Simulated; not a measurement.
## Relaxing SiSn$_{3}$Mo$_{2}$

Method: DFT PBEsol, scalar-relativistic, plane waves, PAW. (420 eV cutoff, 8×8×4 k-mesh, Gaussian smearing of 0.10 eV, no spin polarisation)

What was changed: 6 of 8 Si sites taken by Sn, cell and atoms relaxed.

Command:

```bash
dft run input.yaml --threads 2 --pin off --max-ram 5120MiB --backend cpu --events-out ev --progress --plain --runs-dir out
```

Input:

```yaml
crystal:
  lattice:
    - [-3.4700640557, -3.4700640557, 0.0]
    - [3.4700640557, -3.4700640557, 0.0]
    - [0.0, 0.0, 8.7223449329]
  atoms:
    - { symbol: Sn, position: [0.0, 0.5, 0.8395385432] }
    - { symbol: Sn, position: [0.0, 0.0, 0.3395385432] }
    - { symbol: Sn, position: [0.5, 0.0, 0.8395385432] }
    - { symbol: Sn, position: [0.5, 0.5, 0.3395385432] }
    - { symbol: Si, position: [0.0, 0.5, 0.1604614568] }
    - { symbol: Sn, position: [0.0, 0.0, 0.6604614568] }
    - { symbol: Sn, position: [0.5, 0.0, 0.1604614568] }
    - { symbol: Si, position: [0.5, 0.5, 0.6604614568] }
    - { symbol: Mo, position: [0.5, 0.5, 0.0] }
    - { symbol: Mo, position: [0.5, 0.0, 0.5] }
    - { symbol: Mo, position: [1.0, 0.0, 0.0] }
    - { symbol: Mo, position: [1.0, 0.5, 0.5] }
basis:
  ecutwfc: 420
kpoints:
  mp_grid: { grid: [8, 8, 4] }
hamiltonian:
  xc: pbesol
scf:
  occupations: { method: gaussian, width: 0.1 }
output:
  forces: true
  stress: true
  eigenvalues: true
relax:
  adjacent_minimum: "off"
  f_tol: 0.015
  max_steps: 60
  cell: { stress_tol: 0.15 }
```

F is the free energy. Steps run on the plane waves of an earlier cell, but the last one, and at times one on the way, on a freshly chosen basis, so a repeated geometry can differ a little in energy.

At step 2 the energy rises: a step can overshoot before the optimiser corrects it.

Steps:

```csv
step,F − F(1) (eV),largest force component (eV/Å),V (Å³/atom),P (GPa)
1,0.0000,0.930,17.505,1.77
2,0.1922,1.665,18.225,-2.77
3,-0.2255,0.272,17.723,-0.15
4,-0.2477,0.056,17.753,-0.03
5,-0.2487,0.031,17.777,-0.20
6,-0.2491,0.010,17.743,0.13
7,-0.2492,0.001,17.758,0.00
8,-0.2506,0.001,17.758,0.00
```

Relaxed structure:

```cif
data_structure
_symmetry_space_group_name_H-M 'P 1'
_symmetry_Int_Tables_number 1
_cell_length_a 4.8986
_cell_length_b 4.8943
_cell_length_c 8.8883
_cell_angle_alpha 90.000
_cell_angle_beta 90.000
_cell_angle_gamma 90.000
_cell_volume 213.10
loop_
_atom_site_label
_atom_site_type_symbol
_atom_site_fract_x
_atom_site_fract_y
_atom_site_fract_z
_atom_site_occupancy
Sn1 Sn 0.00000 0.50000 0.83882 1
Sn2 Sn 0.00000 0.00000 0.33680 1
Sn3 Sn 0.50000 0.00000 0.83680 1
Sn4 Sn 0.50000 0.50000 0.33882 1
Si1 Si 0.00000 0.50000 0.14424 1
Sn5 Sn 0.00000 0.00000 0.66014 1
Sn6 Sn 0.50000 0.00000 0.16014 1
Si2 Si 0.50000 0.50000 0.64424 1
Mo1 Mo 0.50000 0.50000 0.00958 1
Mo2 Mo 0.50000 0.00000 0.51043 1
Mo3 Mo 0.00000 0.00000 0.01043 1
Mo4 Mo 0.00000 0.50000 0.50958 1
```

The structure is orthorhombic, space group Amm2 (No. 38). Conventional cell: a = 4.894 Å, b = 4.899 Å, c = 8.888 Å, α = 90.00°, β = 90.00°, γ = 90.00°. Sn (site symmetry mm2) is surrounded by 3 Si at 2.71 to 3.00 Å and 5 Mo at 2.88 to 2.93 Å and 2 Sn at 2.92 Å. Around Sn (site symmetry mm2) lie 3 Sn at 2.87 to 2.91 Å and 5 Mo at 2.89 to 2.90 Å and 2 Si at 2.99 Å. Si (site symmetry mm2) is surrounded by 5 Sn at 2.71 to 3.00 Å and 4 Mo at 2.72 to 2.73 Å. Sn (site symmetry mm2) is surrounded by 5 Mo at 2.79 to 3.11 Å and 5 Sn at 2.87 to 2.92 Å. Mo (site symmetry mm2) has 2 Si at 2.73 Å and 7 Sn at 2.79 to 2.93 Å as nearest neighbours. Around Mo (site symmetry mm2) lie 2 Si at 2.72 Å and 8 Sn at 2.79 to 3.11 Å.

The run converged. Time: 12 min on 2 threads of Arm Neoverse V1 (shared host), peak memory 1.3 GiB.